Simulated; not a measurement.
ZrO₂:
```
CELL_PARAMETERS angstrom
      3.60134     0.00000     0.00000
      0.00000     3.60134     0.00000
      0.00000     0.00000     5.22807
ATOMIC_POSITIONS crystal
  Zr 0.00000 0.00000 0.00000
  Zr 0.50000 0.50000 0.50000
  O  0.00000 0.50000 0.19679
  O  0.00000 0.50000 0.69679
  O  0.50000 0.00000 0.30321
  O  0.50000 0.00000 0.80321
```

Relaxed with r²SCAN.

Q: Give charges and volumes of the independent atoms from Bader basins, r²SCAN in a plane-wave PAW code.

A: 

| atom | Bader charge (e) | Bader volume (Å³) |
|---|---|---|
| Zr1 | +2.70 | 9.9 |
| O3 | -1.35 | 12.0 |

Space group P4_2/nmc. This is a known high-temperature phase of the composition, computed here at zero pressure and temperature. The r²SCAN relaxation kept the symmetry of its start; whether a distortion lowers the energy is not shown. The run is not spin-polarised.

Potentials: the later of the program's two PAW sets.
